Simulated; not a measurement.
WO$_{3}$ (ReO3 type, Pm-3m) at seven volumes, r²SCAN in a plane-wave PAW code, scaled uniformly. One row is withheld.

```
V (Å³/atom)  P (GPa)
-----------  -------
12.448         29.76
12.858         18.18
13.268          8.35
13.679          0.00
14.089             ?
14.499        -13.09
14.910        -18.18
```

**Question.** Fit the shown pressures and predict the withheld one.

**Answer.** P = (3/2)B₀(x^(7/2) − x^(5/2))[1 + (3/4)(B′ − 4)(x − 1)] with x = (V₀/V)^(2/3). Least squares on the six rows gives V₀ = 13.679 Å³/atom, B₀ = 256 GPa, B′ = 4.46. At V = 14.089, x = 0.9805 and P = -7.08 GPa. The run itself gave -7.08 GPa.

The cell is a constructed one: a structure type filled with these elements; the Crystallography Open Database copy checked does not list it. COD files the formula under space group No. 2, 14, 62, 129, 130, 191, so this cell is another polymorph or a model. Its standing as an ambient phase is unchecked. The cell was relaxed with r²SCAN under the symmetry of its start; whether a distortion lowers the energy is not shown. No spin polarisation was allowed. No Hubbard U is applied. Spin–orbit coupling is left out wherever it is not named.

Potentials: the later of the program's two PAW sets.
